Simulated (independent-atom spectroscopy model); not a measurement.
## Angle-resolved photoemission from 0.53 nm MoSe₂ on Al₂O₃

Model calculation of the angle-resolved photoelectron peak ratio of a uniform film on a substrate, with effective attenuation lengths from TPP-2M inelastic mean free paths (nominal band gaps) corrected for elastic scattering by the single-scattering albedo, Dirac-Hartree-Slater cross sections, magic-angle geometry in the dipole approximation. Angles are from the surface normal. Film MoSe₂ (6.22 g/cm³) on Al₂O₃ (3.95 g/cm³), photon energy 1253.6 eV, peaks Mo 3d5/2 (film) and O 1s (substrate).

Attenuation lengths: 1.63 nm for the film peak in the film, 1.22 nm for the substrate peak in the film and 1.62 nm in the substrate.

The ratio is R = R∞·[1 − exp(−d/(L_f cos θ))]/exp(−d/(L_s cos θ)), with L_f and L_s the first two lengths and R∞ = 0.4245 the ratio of the bulk signals, which holds the third.

```
emission angle (°)  film/substrate ratio
                 0                 0.182
                10                 0.186
                20                 0.197
                30                 0.219
                40                 0.259
                45                 0.289
                50                 0.331
                55                 0.392
```
